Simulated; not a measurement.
W2H2NO2:
```xyz
7
Lattice="2.9635 0.0000 0.0000 -1.4817 2.5664 0.0000 0.0000 0.0000 41.0000" Properties=species:S:1:pos:R:3 pbc="T T F"
H      0.0000     0.0000    16.8407
O      0.0000     0.0000    17.8176
W      1.4817     0.8555    19.2812
N      0.0000     0.0000    20.5000
W      0.0000     1.7110    21.7188
O      0.0000     0.0000    23.1824
H      0.0000     0.0000    24.1593
```
The layer is periodic in x and y and isolated along z.

Relaxed with r²SCAN+D4. Special points in fractions of this cell's reciprocal vectors: Γ (0.000, 0.000, 0.000); M (0.500, 0.000, 0.000); K (0.333, 0.333, 0.000).

### Question
List the band energies nearest the Fermi level at these points for plane-wave PAW r²SCAN+D4.

### Answer
In eV from the Fermi level; about four levels below and three above (degenerate sets whole), none deeper than 8.9 eV; points with the same levels are listed once.

```csv
k,below,above
Γ,-0.61 -0.61 -0.56 -0.16,0.74 0.87 0.87
M,-6.52 -6.08 -5.47 -1.39,0.75 1.29 1.34
K,-7.16 -7.16 -2.81 -2.81 -0.06,0.29 0.29 1.67
```

Space group P-3m1 (M2XT2 MXene (hcp sites)-type). The layer was typed in or built on a layer type; whether it exists free-standing was not checked. The r²SCAN+D4 relaxation kept the symmetry of its start; its stability against distortions is not shown here. The workflow began spin-polarised and lost its moments. No Hubbard U is applied. Spin–orbit coupling is left out wherever it is not named.

Potentials: the later of the program's two PAW sets.
